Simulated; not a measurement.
Ge$_{2}$Mo:
```
Ge2Mo
1.0
    0.00000     4.20726     4.44442
    2.39053     0.00000     4.44442
    2.39053     4.20726     0.00000
Ge Mo
4 2
Direct
  0.66485   0.33515   0.66485
  0.33515   0.66485   0.33515
  0.58515   0.91485   0.58515
  0.91485   0.58515   0.91485
  0.00000   0.00000   0.00000
  0.25000   0.25000   0.25000
```

This is the PBEsol-relaxed structure.

### Question
All from the unnamed program at the PBEsol level (PAW), unless another level is named. Predict the electronic character.

### Answer
metallic (no gap).

### Question
And the formation energy from the elements (no fitted shifts)?

### Answer
-0.14 eV/atom.

### Question
And the density of states at the Fermi level?

### Answer
0.38 states/eV per atom (mean over ±0.08 eV).

Space group Fddd. A made-up cell: these elements were put on the sites of a structure type; neither database checked (COD, Materials Project) lists it. COD files the formula under space group No. 62. Whether it is the stable phase at ambient conditions was not checked. The cell was relaxed with PBEsol under the symmetry of its start; whether a distortion lowers the energy is not shown. No spin polarisation was allowed. The references are the lowest solids computed at this level, not always the standard phases. Scalar-relativistic: spin–orbit coupling is off unless named, which matters more the heavier the elements.

Potentials: the earlier of the program's two PAW sets. The files were generated under PBE; for other functionals the program regenerates the frozen cores, and for LDA and PBEsol the local potential too.
